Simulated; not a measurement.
Ca2Ge in space group P6_3/mmc (No. 194; Ge on 2c, Ca on 2a, Ca on 2d) at seven volumes, DFT-PBEsol with PAW potentials, shape and atoms relaxed at each. One row is withheld.

```tsv
V (Å³/atom)	P (GPa)
23.286	4.49
24.054	?
24.822	1.27
25.589	0.00
26.357	-1.08
27.125	-2.01
27.892	-2.80
```

Task: Fit the shown pressures and predict the withheld one.

Result: P = (3/2)B₀(x^(7/2) − x^(5/2))[1 + (3/4)(B′ − 4)(x − 1)] with x = (V₀/V)^(2/3). Least squares on the six rows gives V₀ = 25.591 Å³/atom, B₀ = 39.0 GPa, B′ = 4.21. At V = 24.054, x = 1.0422 and P = 2.75 GPa. The run itself gave 2.75 GPa.

The workflow started from an entry of the Crystallography Open Database (COD); the relaxed space group is not among those it files for this formula. COD files the formula under space group No. 186, a subgroup of No. 194; the filed cell relaxed to the higher symmetry. Whether it is the stable phase at ambient conditions was not checked. The PBEsol relaxation could gain symmetry but not break that of its start; of distortions, only those at the zone centre were tested. The volume moved by -18 % from the start of the relaxation. The volume fell by over 15 % from the filed cell, which may lack light atoms or belong to other conditions.

Potentials: the later of the program's two PAW sets.
